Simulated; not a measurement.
TeO$_{2}$:
```yaml
crystal:
  lattice:
    - [4.50160, 0.00000, 0.00000]
    - [0.00000, 5.14173, 0.00000]
    - [0.00000, 0.00000, 8.84104]
  atoms:
    - { symbol: Te, position: [0.38498, 0.04513, 0.60389] }
    - { symbol: Te, position: [0.11502, 0.95487, 0.10389] }
    - { symbol: Te, position: [0.88498, 0.45487, 0.39611] }
    - { symbol: Te, position: [0.61502, 0.54513, 0.89611] }
    - { symbol: O, position: [0.78040, 0.14242, 0.54065] }
    - { symbol: O, position: [0.71960, 0.85758, 0.04065] }
    - { symbol: O, position: [0.28040, 0.35758, 0.45935] }
    - { symbol: O, position: [0.21960, 0.64242, 0.95935] }
    - { symbol: O, position: [0.15985, 0.75586, 0.28025] }
    - { symbol: O, position: [0.34015, 0.24414, 0.78025] }
    - { symbol: O, position: [0.65985, 0.74414, 0.71975] }
    - { symbol: O, position: [0.84015, 0.25586, 0.21975] }
```

Relaxed with PBE. Special points in fractions of this cell's reciprocal vectors: Γ (0.000, 0.000, 0.000); X (0.500, 0.000, 0.000); S (0.500, 0.500, 0.000); Y (0.000, 0.500, 0.000); Z (0.000, 0.000, 0.500); U (0.500, 0.000, 0.500); R (0.500, 0.500, 0.500); T (0.000, 0.500, 0.500).

### Question
List the band energies nearest the valence-band maximum at these points for the unnamed program at the PBE level (PAW).

### Answer
In eV from the valence-band maximum; about four levels below and three above (degenerate sets whole), none deeper than 8.9 eV; points with the same levels are listed once.

```json
[
 {"k": "Γ", "below": "-1.08 -1.02 -0.46 0.00", "above": "3.56 3.94 4.05"},
 {"k": "X", "below": "-0.78 -0.78 -0.29 -0.29", "above": "3.37 3.37 4.42 4.42"},
 {"k": "S", "below": "-0.67 -0.67 -0.61 -0.61", "above": "3.44 3.44 3.54 3.54"},
 {"k": "Y", "below": "-0.94 -0.94 -0.45 -0.45", "above": "3.61 3.61 4.28 4.28"},
 {"k": "Z", "below": "-0.78 -0.78 -0.16 -0.16", "above": "3.23 3.23 4.65 4.65"},
 {"k": "U", "below": "-0.82 -0.82 -0.39 -0.39", "above": "3.59 3.59 3.61 3.61"},
 {"k": "R", "below": "-0.66 -0.66 -0.66 -0.66", "above": "3.63 3.63 3.63 3.63"},
 {"k": "T", "below": "-1.00 -1.00 -0.57 -0.57", "above": "3.83 3.83 4.21 4.21"}
]
```

Space group P2_12_12_1. The workflow started from a Materials Project entry (that database holds measured and hypothetical structures alike); the Crystallography Open Database files this formula in space group No. 19, but the cells were not matched. Its standing as an ambient phase is unchecked. The PBE relaxation kept the symmetry of its start; whether a distortion lowers the energy is not shown. Scalar-relativistic: spin–orbit coupling is off unless named, which matters more the heavier the elements.

Potentials: the earlier of the program's two PAW sets.
